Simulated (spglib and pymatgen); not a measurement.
Film: NbO2, P4₂/mnm (No. 136), a = b = 4.9773 Å, c = 2.9278 Å, α = β = γ = 90.00°.

Substrate: AlN, P6₃mc (No. 186), a = b = 3.1286 Å, c = 5.0170 Å, α = β = 90.00°, γ = 120.00°; face (001).

How well do low-index faces of NbO2 match AlN (001)? Give a small common cell within about 3 % in length and 1 % in angle.

One answer among several that fit: lattice matching after Zur and McGill, cells up to 250 Å², about 3 % in length and 1 % in angle, strain as put on the film; geometry alone, chemistry at the interface ignored.

```
film face  film meshes  substrate meshes  area (Å²)  side 1 (Å)  side 2 (Å)  angle (°)  strain 1 (%)  strain 2 (%)
---------  -----------  ----------------  ---------  ----------  ----------  ---------  ------------  ------------
(001)                8                23      195.0       11.28       17.42       82.8          +1.4          -2.9
(100)             none                 –          –           –           –          –             –             –
(110)                7                17      144.1       11.28       13.64       69.5          +0.2          -0.2
(101)                4                13      110.2       11.28       11.28       60.0          -2.0          -2.0
```

AlN: The structure is the DFT-relaxed one (GGA, GGA+U or r2SCAN) of Materials Project entry mp-661.

Coordinates from mp-2533 of the Materials Project (computed, not measured). Analysis: spglib and pymatgen, 0.01 Å.
